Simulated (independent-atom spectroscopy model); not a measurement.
Calculated for a thin film: kinematic factor at the mean atomic weight, Rutherford cross section in the laboratory frame with L'Ecuyer screening, area = atoms × cross section. Energy loss, isotope splitting and nuclear resonances are left out, resolution is ideal, and atoms about as light as the ion give no peak. Conditions: 2 MeV ⁷Li ions, scattering angle 150°.

Q: Which composition gives this spectrum?

```
energy (keV)  relative intensity
         740                 2.2
        1277                33.7
        1710               100.0
```

In this model the signal per atom, relative to the largest, is 0.0330 for the peak at 740, 0.168 for the peak at 1277, 1.00 for the peak at 1710.

A. Er₂AlNi₂
B. ErAl₂Ni
C. Er₃Al₂Ni₆
D. ErAl₃Ni₂

A: C. Assignments: 740 Al, 1277 Ni, 1710 Er. Intensity over signal per atom gives Al 2.2/0.0330 ≈ 67, Ni 33.7/0.168 ≈ 200, Er 100.0/1.00 ≈ 100, in the ratio 2 : 6 : 3.
